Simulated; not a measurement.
Cu₃N in space group Fm-3m (No. 225; N on 4a, Cu on 4b, Cu on 8c) under volume change, HSE06 (plane waves, PAW), scaled uniformly.

| V (Å³/atom) | E − E(relaxed) (meV/atom) | P (GPa) |
|---|---|---|
| 9.618 | 46.8 | 17.25 |
| 9.935 | 19.5 | 10.46 |
| 10.252 | 4.6 | 4.79 |
| 10.569 | 0.0 | 0.00 |
| 10.886 | (withheld) | (withheld) |
| 11.203 | (withheld) | (withheld) |
| 11.520 | 33.2 | -10.29 |

Some entries are withheld; supply them.


- 10.886, E − E(relaxed) (meV/atom): 4.2
- 10.886, P (GPa): -4.05
- 11.203, E − E(relaxed) (meV/atom): 15.6
- 11.203, P (GPa): -7.44

What does a third-order Birch–Murnaghan fit give for V₀, B₀ and B′?

V₀ = 10.57 Å³/atom, B₀ = 146 GPa, B′ = 4.7.

A made-up cell: these elements were put on the sites of a structure type; neither database checked (COD, Materials Project) lists it. COD files the formula under space group No. 221, so this cell is another polymorph or a model. Its standing as an ambient phase is unchecked. Symmetry was held in the HSE06 relaxation; its stability against distortions is not shown here. The run is not spin-polarised. The hybrid run found no gap, on a coarse k-mesh.

Potentials: the later of the program's two PAW sets.
